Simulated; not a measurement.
Unnamed-code input:

Unnamed-code input:
```yaml
crystal:
  lattice:
    - [-2.3194168571, 2.3194168571, 2.3194168571]
    - [2.3194168571, -2.3194168571, 2.3194168571]
    - [2.3194168571, 2.3194168571, -2.3194168571]
  atoms:
    - { symbol: B, position: [0.0, 0.25, 0.5] }
    - { symbol: B, position: [0.25, 0.5, 0.0] }
    - { symbol: B, position: [0.5, 0.0, 0.25] }
    - { symbol: B, position: [0.25, 0.25, 0.25] }
kpoints:
  mp_grid: { grid: [8, 8, 8] }
  band_path:
    path:
      - [[0.0, 0.0, 0.0], [0.5, -0.5, 0.5], [0.0, 0.0, 0.5], [0.0, 0.0, 0.0], [0.25, 0.25, 0.25], [0.5, -0.5, 0.5]]  # Γ-H-N-Γ-P-H
      - [[0.25, 0.25, 0.25], [0.0, 0.0, 0.5]]  # P-N
      - [VBM, CBM]
    npoints: 18
hamiltonian:
  xc: r2scan
  pseudopotentials: { paw: { folder: ./paw }, kind: paw }
scf:
  n_extra_bands: 8
  convergence: { dr2_threshold: 0.0000000001 }
  occupations: { method: fixed }
checkpoint: { write: static.run }
output:
  forces: true
  stress: true
  eigenvalues: true
  cutoff_correction: 700 eV
  dos:
    e_range: [-15.0, 12.0]
    de: 0.05
    nscf_kmesh: { grid: [13, 13, 13] }
    projected: { site_lists: { cell: [B] } }
```

Output (shortened):

```
Pseudopotentials: kind: paw
Pseudopotential: B, paw, valence charge 3
Functional definition: r2SCAN
Crystal: 4 atoms, lattice volume = 49.911 Å³
Basis set: ecut = 500 eV, 1253 PW (Γ), exchange–correlation on 120×120×120 points (64 copies of the dense FFT grid, shifted against one another)
Bands: 14, of which v1, the nominal top of the filled ones, is band 6 counted from 1 (5 counted from 0)
Symmetry: 24 space group operations
Space group: I4132 (ITA 214), of the structure as read, at distance tolerance 3.7e-5 Å
k-points: 29 of 512 (time reversal used)
PAW frozen core: B, regenerated for the run's functional
Initial density: superposition of atomic densities (chi_scale 0.1, normalization cell)
Initial wavefunctions: pseudopotential atomic-orbital guess
Eigensolver: davidson
Functional: x = r2scan, c = r2scan; τ floored in thin density (d = 2e-4 eV/Å³)
SCF iter   1: F=—  HF=-625.214267 eV  |F-HF|=—  |Δ(HF+E_count)|=         —  Δρ=1.05e-1  dr2=5.79e0  dr2_τ=5.65e-1  ethr=3.10e-3  ⟨swp⟩=4.1  Hψ=1915  notcnv=0  defer=130
all-band conjugate gradients solve this SCF's bands
preconditioner: auto → none
SCF iter   2: F=—  HF=-623.663761 eV  |F-HF|=—  |Δ(HF+E_count)|=    1.55e0  Δρ=3.76e-2  dr2=5.97e-1  dr2_τ=5.47e-3  ethr=3.10e-3  ⟨swp⟩=2.4  Hψ=936  notcnv=0  defer=136
SCF iter   3: F=—  HF=-623.648519 eV  |F-HF|=—  |Δ(HF+E_count)|=   1.52e-2  Δρ=5.76e-3  dr2=8.27e-3  dr2_τ=5.05e-4  ethr=3.10e-3  ⟨swp⟩=3.1  Hψ=560  notcnv=0  defer=155
SCF iter   4: F=—  HF=-623.656299 eV  |F-HF|=—  |Δ(HF+E_count)|=   7.78e-3  Δρ=1.95e-4  dr2=1.60e-5  dr2_τ=1.18e-6  ethr=6.89e-5  ⟨swp⟩=2.5  Hψ=564  notcnv=0  defer=171
SCF iter   5: F=—  HF=-623.656332 eV  |F-HF|=—  |Δ(HF+E_count)|=   3.31e-5  Δρ=2.07e-5  dr2=1.74e-7  dr2_τ=2.63e-8  ethr=1.33e-7  ⟨swp⟩=2.0  Hψ=486  notcnv=0  defer=171
SCF iter   6: F=—  HF=-623.656332 eV  |F-HF|=—  |Δ(HF+E_count)|=   1.75e-7  Δρ=1.94e-6  dr2=1.08e-9  dr2_τ=3.03e-11  ethr=1.45e-9  ⟨swp⟩=2.0  Hψ=577  notcnv=0  defer=121
SCF iter   7: F=-623.656332 eV  HF=-623.656332 eV  |F-HF|=2.05e-12  |Δ(HF+E_count)|=  4.09e-10  Δρ=1.38e-7  dr2=9.65e-12  dr2_τ=6.33e-13  ethr=1.00e-12  ⟨swp⟩=12.3  Hψ=2714  notcnv=0
SCF 1 converged in 7 iterations: F = -623.656332 eV  dr2 = 9.65e-12
NSCF: frozen V_eff on 16 k-points
NSCF: frozen V_eff on 16 k-points
NSCF: frozen V_eff on 16 k-points
NSCF: frozen V_eff on 16 k-points
NSCF: frozen V_eff on 3 k-points
NSCF: frozen V_eff on 2 k-points
NSCF: frozen V_eff on 16 k-points
NSCF: frozen V_eff on 2 k-points
NSCF: frozen V_eff on 7 k-points
NSCF: frozen V_eff on 11 k-points
NSCF: frozen V_eff on 7 k-points
NSCF: frozen V_eff on 13 k-points
NSCF: frozen V_eff on 9 k-points
NSCF: frozen V_eff on 6 k-points
NSCF: frozen V_eff on 12 k-points
NSCF: frozen V_eff on 6 k-points
NSCF: frozen V_eff on 4 k-points
NSCF: frozen V_eff on 3 k-points
NSCF: frozen V_eff on 1 k-points
NSCF: frozen V_eff on 5 k-points
NSCF: frozen V_eff on 4 k-points
NSCF: frozen V_eff on 3 k-points
NSCF: frozen V_eff on 1 k-points
NSCF: frozen V_eff on 9 k-points
NSCF: frozen V_eff on 2 k-points
NSCF: frozen V_eff on 129 k-points
NSCF: frozen V_eff on 84 k-points
SCF converged after 7 iterations
Free energy (F): -623.656332 eV
Harris-Foulkes:  -623.656332 eV  (|F-HF|=2.05e-12)
Internal energy: -623.656332 eV  (E = F + TS)
E sigma→0 (E₀):  -623.656332 eV
Estimated correction to a cutoff of 700 eV: -0.001405 eV
Fermi energy:    2.310770 eV
--- Per-component energies (eV) ---
  E_band       = -26.179957
  E_kinetic    = 185.493110
  E_local      = -217.548946  (includes V_loc(G=0)·N_el)
  E_nonlocal   = 36.350667
  E_hartree    = 66.103412
  E_xc         = -122.846419
  E_vxc        = -159.289547  (∫ρ·V_xc dr)
  E_paw        = -318.970816  (= ΣΔE_a)
  E_vpaw       = -10.969013  (= ΣTr[D̂ρ^β])
  E_aug_tail   = 0.000002  (compensation charges beyond the density's cutoff)
  E_vtau       = 7.576988  (kinetic-family band-sum trace: ∫τ·v_τ [+ j·A + Jᵃ·Aᵃ] dr)
  E_ewald      = -252.163573
  E_core_change = -0.073769  (= ΣΔE_core)
  E_smearing   =  0.000000  (= −TS)
  E_closure    =  0.000000  (closes the sum)
  Σ components = -623.656332   (vs F -623.656332, Δ=0.00e0)
  [band-id]    e_kinetic+e_local+e_nonlocal+2·e_hartree+e_vxc+e_vpaw+e_augmentation_tail+e_vtau = -26.179917   (vs E_band -26.179957, Δ=4.02e-5)
--- Forces (eV/Å), atoms counted from 1 ---
  atom   1  B      0.00000000     0.00000000     0.00000000
  atom   2  B      0.00000000     0.00000000     0.00000000
  atom   3  B      0.00000000     0.00000000     0.00000000
  atom   4  B      0.00000000     0.00000000     0.00000000
  max |Σ_I F_I| component: 1.99e-16 eV/Å
--- Stress (GPa, compression-positive) ---
        0.005907       0.000000       0.000000
        0.000000       0.005907       0.000000
        0.000000       0.000000       0.005907
  P = ⅓ Tr σ = 0.0059 GPa (0.059 kbar)
  The stress holds the Pulay correction. Without it, at fixed plane waves, as pw.x and ABINIT print it: P = 0.0021 GPa
  The stress includes an estimate of the error left by incomplete SCF convergence (largest component  0.0000 GPa …
--- Band table (eV; the first three rows and the last of 29) ---
  k-point 0: bands = ["-8.8737", "-0.8304", "-0.8304", "-0.8304", "0.6370", "0.6370", "4.2233", "4.2233", "4.2233", "10.8327", "12.9282", "13.1530", "13.1530", "13.1530"]
  k-point 1: bands = ["-8.7228", "-2.0902", "-1.0877", "-0.1352", "0.5650", "0.8956", "4.2624", "4.4958", "4.6688", "11.2897", "12.0270", "12.3731", "13.7053", "15.0031"]
  k-point 2: bands = ["-8.2840", "-3.4875", "-1.5675", "0.0167", "0.3562", "1.1632", "4.6390", "5.1911", "5.7755", "11.2029", "11.2674", "12.8567", "14.9414", "16.7717"]
  k-point 28: bands = ["-5.1540", "-5.1540", "-5.1540", "-0.1646", "-0.1646", "-0.1646", "7.7718", "7.8453", "7.8453", "7.8453", "15.1553", "15.1553", "15.1553", "15.5027"]
  band table: 14 of 14 bands, residual norms ≤ 1.0e-3 eV
```

Cost: roughly 17 core-seconds on shared cores.

Space group I4_132. The start of the workflow was typed in or built on a structure type; neither database checked (COD, Materials Project) lists it. It is not the phase usual at ambient conditions (space group No. 166). The cell was relaxed with r²SCAN under the symmetry of its start; its stability against distortions is not shown here.

Potentials: the earlier of the program's two PAW sets. The files were generated under PBE; for other functionals the program regenerates the frozen cores, and for LDA and PBEsol the local potential too.

The unnamed code is a plane-wave DFT program.
